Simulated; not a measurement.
BaN$_{2}$ in space group C2/c (No. 15; Ba on 4e, N on 8f), PBEsol (plane waves, PAW), all energies at zero smearing, with the estimated change up to a 700 eV cutoff added, with one set of potentials and settings (totals compare only within such a set). Cell of 6 atoms (2 Ba, 4 N): -13243.162 eV.

```csv
element,reference phase,E (eV/atom)
Ba,"Im-3m, 1 atoms in the cell",-5862.6098
N,"P2_13, 8 atoms in the cell",-378.4882
```

Formation energy per atom, worked out: (-13243.162 − 2×(-5862.6098) − 4×(-378.4882))/6 = -0.665 eV/atom (-64 kJ per mol of atoms), at 0 K, without zero-point energy or fitted corrections.

The first step of the workflow began from a Materials Project structure, measured or hypothetical; the Crystallography Open Database copy checked does not list it. Its standing as an ambient phase is unchecked. Symmetry was held in the PBEsol relaxation; whether a distortion lowers the energy is not shown. The references are the lowest solids computed at this level, not always the standard phases (solids in place of the gases). Spin–orbit coupling is left out wherever it is not named.

Potentials: the later of the program's two PAW sets.
